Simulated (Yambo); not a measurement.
Yambo input for SiO2 (space group P6_3/mmc, No. 194) (a = 5.2328 Å, b = 5.2328 Å, c = 8.5398 Å, α = 90.00°, β = 90.00°, γ = 120.00°), on LDA (Quantum ESPRESSO, PseudoDojo norm-conserving, 84 Ry, without SOC) wavefunctions on a 3×3×2 mesh:

```
optics
chi
dipoles
kernel
FFTGvecs= 40 Ry
Chimod= "HARTREE"
NGsBlkXd= 3 Ry
% QpntsRXd
 1 | 1 |
%
% BndsRnXd
 1 | 149 |
%
GrFnTpXd= "R"
% EnRngeXd
 0.0 | 20.0 | eV
%
% DmRngeXd
 0.2 | 0.2 | eV
%
CGrdSpXd= 50
ETStpsXd= 161
% LongDrXd
 0.0 | 0.0 | 1.0 |
%
```

First lines of the file o-*.eps_q1_inv_rpa_dyson:

```
Absorption @ Q(1):   0.00000000     0.00000000     1.00000000    [q->0 direction]
#
# [ X ] Hartree size     :  147
# [GEN] GF Energies     : Slater exchange(X)+Perdew & Wang(C)
# [GEN] Green`s Function     : Retarded
#
# [GEN] Gauge     : Length
# [GEN] [r,Vnl] included     : yes
#
#    E[1] [eV]     Im(eps)     Re(eps)     Im(eps_o)     Re(eps_o)
#
     0.000000     -0.293289E-6     2.038483     0.12902E-17     2.163624
     0.125000     0.343440E-3     2.038590     0.388312E-3     2.163745
     0.250000     0.687760E-3     2.038912     0.777280E-3     2.164108
     0.375000     0.001033     2.039449     0.001168     2.164715
     0.500000     0.001381     2.040203     0.001560     2.165566
     0.625000     0.001730     2.041173     0.001955     2.166663
     0.750000     0.002083     2.042363     0.002353     2.168007
     0.875000     0.002439     2.043774     0.002755     2.169600
     1.000000     0.002800     2.045409     0.003162     2.171447
     1.125000     0.003165     2.047270     0.003575     2.173549
     1.250000     0.003536     2.049361     0.003994     2.175910
     1.375000     0.003914     2.051685     0.004420     2.178535
     1.500000     0.004299     2.054247     0.004854     2.181428
     1.625000     0.004691     2.057052     0.005297     2.184595
     1.750000     0.005093     2.060104     0.005750     2.188041
     1.875000     0.005504     2.063410     0.006213     2.191773
     2.000000     0.005926     2.066976     0.006689     2.195797
     2.125000     0.006360     2.070808     0.007177     2.200122
     2.250000     0.006806     2.074915     0.007680     2.204756
     2.375000     0.007266     2.079304     0.008198     2.209708
     2.500000     0.007742     2.083985     0.008733     2.214989
     2.625000     0.008235     2.088968     0.009287     2.220609
     2.750000     0.008745     2.094263     0.009861     2.226581
     2.875000     0.009275     2.099882     0.010457     2.232917
     3.000000     0.009827     2.105839     0.011077     2.239631
     3.125000     0.010403     2.112147     0.011723     2.246740
     3.250000     0.011004     2.118821     0.012398     2.254261
     3.375000     0.011633     2.125878     0.013104     2.262211
     3.500000     0.012293     2.133336     0.013844     2.270611
     3.625000     0.012987     2.141216     0.014621     2.279483
     3.750000     0.013718     2.149539     0.015439     2.288852
     3.875000     0.014489     2.158329     0.016302     2.298743
     4.000000     0.015306     2.167612     0.017215     2.309187
```
(The file goes on to the top of the energy range.) Convergence of the RPA response with its 3×3×2 mesh was not tested.

Geometry of the Materials Project entry, not relaxed at this level.

This is not the ordinary phase of the substance.
